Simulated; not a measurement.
Q: SiC (rock salt, Fm-3m) is relaxed with plane-wave PAW PBE. What lattice parameters of the conventional cell result?

A: a = 4.055 Å.

Q: Is it a metal or does it have a gap at this level?

A: No gap at this level.

This is a known high-pressure phase of the composition, computed here at zero pressure and temperature. The cell was relaxed with PBE under the symmetry of its start; whether a distortion lowers the energy is not shown. Its formation energy is positive at this level, so the cell may be metastable or incomplete.

Potentials: the later of the program's two PAW sets.
